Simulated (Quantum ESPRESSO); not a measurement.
```
CELL_PARAMETERS angstrom
      2.85696    -4.35716     0.00000
      2.85696     4.35716     0.00000
      0.00000     0.00000     6.32334
ATOMIC_POSITIONS crystal
  Li 0.83730 0.16270 0.75000
  Li 0.16270 0.83730 0.25000
  Mg 0.50000 0.50000 0.50000
  Mg 0.50000 0.50000 0.00000
  V  0.14581 0.85419 0.75000
  V  0.85419 0.14581 0.25000
  O  0.26007 0.73993 0.97055
  O  0.73993 0.26007 0.02945
  O  0.73993 0.26007 0.47055
  O  0.26007 0.73993 0.52945
  O  0.73439 0.77409 0.25000
  O  0.26561 0.22591 0.75000
  O  0.77409 0.73439 0.75000
  O  0.22591 0.26561 0.25000
```
The cell comes from the Materials Project (a computed structure). It is LiMgVO4 in Cmcm; whether this form has been observed was not checked. Stability against distortions was not tested. Forces on the atoms reach 0.53 eV/Å at this level. The run has no spin polarisation.

A lattice sum over point charges, one formal value an element (Li +1, Mg +2, V +5, O -2), with no Sternheimer factor, costs far less than a self-consistent run. Taken along the main axis of each site's self-consistent tensor, it gives:

```
site                       V along that axis, point charges (a.u.)
-------------------------  ---------------------------------------
Mg (atoms 3, 4)                                             -0.017
V (atoms 5, 6)                                               0.014
O1 (atoms 7, 8, 9, 10)                                       0.267
O2 (atoms 11, 12, 13, 14)                                    0.219
```

Question: How do the values of PBE PAW (JTH datasets; density from pw.x of a modified build of Quantum ESPRESSO, gradients reconstructed from it by a script) compare?

Answer: 
```tsv
site	Vzz, PAW (a.u.)	PAW over point charges
Mg	-0.052	3.0
V	0.159	11
O1	0.172	0.6
O2	0.263	1.2
```
  Cores are frozen. Against all-electron runs on small test molecules, this scheme's |Vzz| missed by −2 to +6 % on O. Mg, V had no test against all-electron runs.
